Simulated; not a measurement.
In HSE06 (plane waves, PAW), SrTiO3 in the tetragonal phase (I4/mcm; Sr on 4b, O on 4a, Ti on 4c, O on 8h) relaxes to a = 5.503 Å, c = 7.797 Å. Sr has 12 nearest neighbours from 2.68 Å (cuboctahedral); Ti has 6 nearest neighbours from 1.95 Å (octahedral).

The Kohn–Sham gap is 3.39 eV (direct). The valence maximum lies at Γ and the conduction minimum at Γ. Gap from HSE06 with spin–orbit coupling: 3.37 eV (at the special points and the edges found without it).

An equation-of-state fit gives a bulk modulus of 191 GPa. Bader charges are Sr +1.64, O -1.35, Ti +2.42 e.

The workflow started from an entry of the Crystallography Open Database (COD), which files this formula under 2 space groups. It is not the phase usual at ambient conditions (space group No. 221). The HSE06 relaxation kept the symmetry of its start; its stability against distortions is not shown here. The run is not spin-polarised. The hybrid was solved on a coarse mesh, the path and, where they were found, the r²SCAN edge points; its band edges are the extreme levels among these. Scalar-relativistic: spin–orbit coupling is off unless named, which matters more the heavier the elements.

Potentials: the later of the program's two PAW sets.
